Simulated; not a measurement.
# AgAt (space group F-43m, from a cell of AgI)

Method: r²SCAN, scalar-relativistic; no spin polarisation; PAW, 600 eV, 8×8×8 k-mesh, Gaussian smearing of 0.05 eV. The datasets are the program's generated set soft_2.

```
Ag At
1.0
     0.00000    3.38084    3.38084
     3.38084    0.00000    3.38084
     3.38084    3.38084    0.00000
Ag At
1 1
Direct
  0.00000 0.00000 0.00000
  0.75000 0.75000 0.75000
```

The start was a prototype's sites filled with these elements, not a measured cell.

Problem. Which orbitals make up the states within about 0.6 eV of each band edge?

Solution. Valence edge: At 6p 72 %, Ag 4d 27 %. Conduction edge: Ag 5s 71 %, At 6p 15 %, At 6s 12 %. Shares are among the projected shells; the gap is 0.92 eV.

Density of states (tetrahedra, averaged over 0.5 eV; states/eV per cell of 2 atoms; energy in eV from the Fermi level; projections on Löwdin-orthogonalised atomic orbitals, summed over sites):

```csv
E,total,Ag 4d,At 6p,Ag 5s,At 6s
-4.60,6.8,4.1,2.4,0.3,0.0
-4.10,5.2,3.0,1.9,0.3,0.0
-3.60,8.8,8.6,0.2,0.1,0.0
-3.10,2.0,1.4,0.4,0.2,0.0
-2.60,1.0,0.5,0.4,0.1,0.0
-2.10,2.7,0.9,1.7,0.1,0.0
-1.60,2.8,0.8,1.9,0.0,0.0
-1.10,2.1,0.6,1.5,0.0,0.0
-0.60,0.5,0.1,0.3,0.0,0.0
-0.10,0.0,0.0,0.0,0.0,0.0
0.40,0.0,0.0,0.0,0.0,0.0
0.90,0.0,0.0,0.0,0.0,0.0
1.40,0.1,0.0,0.0,0.1,0.0
1.90,0.2,0.0,0.0,0.1,0.0
2.40,0.6,0.0,0.1,0.4,0.0
2.90,0.8,0.0,0.2,0.5,0.0
3.40,1.6,0.0,0.3,0.7,0.0
3.90,1.1,0.0,0.2,0.4,0.0
```

Formal charges Ag⁺, At⁻ balance and leave closed shells on every ion, so a band insulator is expected, and the gap is 0.92 eV.

Spin–orbit coupling, left out here, shifts 6p levels by as much as this gap and could close it. The valence edge mixes anion p with metal states, so the bond is partly covalent and the gap isn't a plain transfer from At to Ag.

Kohn–Sham gaps of semilocal functionals lie under measured ones, often by a third or more. Scalar-relativistic only: spin–orbit splittings of the heavy atoms' levels are missing. The cutoff lies a little under the one recommended for one of the datasets.

The r2SCAN single point behind this (2 atoms in its input) took 71 s of wall time on 2 threads of Arm Neoverse N1. The command was `dft run input.yaml --threads 2 --pin off --max-ram 3072MiB --backend cpu --events-out ev --progress --plain --runs-dir out`. The host was shared with other jobs. The program was a development build.
